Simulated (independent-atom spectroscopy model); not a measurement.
**NaLaMgTeO₆: microprobe k-ratios**

Material: NaLaMgTeO₆, density 5.437 g/cm³ (from a DFT-relaxed cell). k-ratios are calculated against notional pure-element standards by Monte Carlo with 8000 tracks; absorption is included, secondary fluorescence is not, and H to Be give no line. Absorption of lines under 1 keV comes from tables that are poor there, so their k-ratios are uncertain by tens of per cent; lines near an edge of the matrix are ill-defined too.

Beam 20 keV at normal incidence, take-off angle 52.5°.

```
 line  mass share (%)  k-ratio  k / mass fraction  escaping fraction  mean depth (nm)
Na Kα             5.6   0.0169               0.30               0.21              550
La Lα            33.9    0.283               0.83               0.88              460
Mg Kα             5.9   0.0230               0.39               0.28              540
Te Lα            31.1    0.272               0.87               0.89              480
 O Kα            23.4    0.186               0.79               0.38              570
```

Run: 0.90 s of CPU time on 1 thread of Intel(R) Xeon(R) Processor @ 2.60GHz (shared host), peak memory 0.87 GiB. The time includes the standards where they had not yet been cached.
